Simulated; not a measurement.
**What DFT gives for ScPt$_{3}$**

```xyz
4
Lattice="4.0428 0.0000 0.0000 0.0000 4.0428 0.0000 0.0000 0.0000 4.0428" Properties=species:S:1:pos:R:3 pbc="T T T"
Pt    0.0000    2.0214    2.0214
Pt    2.0214    0.0000    2.0214
Pt    2.0214    2.0214    0.0000
Sc    0.0000    0.0000    0.0000
```

Single point with r2SCAN, no spin polarisation. Cutoff 500 eV, PAW datasets, 8×8×8 Γ-centred k mesh, fermi-dirac filling (width 0.1 eV).

**Question.** Which element gives electrons and which takes them?

**Answer.** Bader charges in e: Sc +1.74, Pt -0.58. In the mean Sc gives up most and Pt takes most.

**Question.** Metal or insulator?

**Answer.** It is a metal, with about 2.9 states/eV a cell as the mean within 0.25 eV of the Fermi level, mostly Pt d (75 %).

**Question.** What do density and ELF say about some of the short contacts?

**Answer.** Pt–Pt at 2.86 Å: least valence density 0.34 e/Å³ and ELF 0.31 there. Pt–Sc at 2.86 Å: least valence density 0.21 e/Å³ and ELF 0.09 there. These are pseudo-fields; inside the PAW spheres they differ from the all-electron ones.

**Question.** What does the stress say?

**Answer.** The pressure is -9.1 GPa (compression positive), so with the atoms held at these fractions the cell would first shrink.

Origin: a known structure type with other elements, at an estimated volume, so it need not be a known compound.

The run behind this (4 atoms in its input) needed 32 s of wall time on one thread (processor not recorded). The program was a development build.
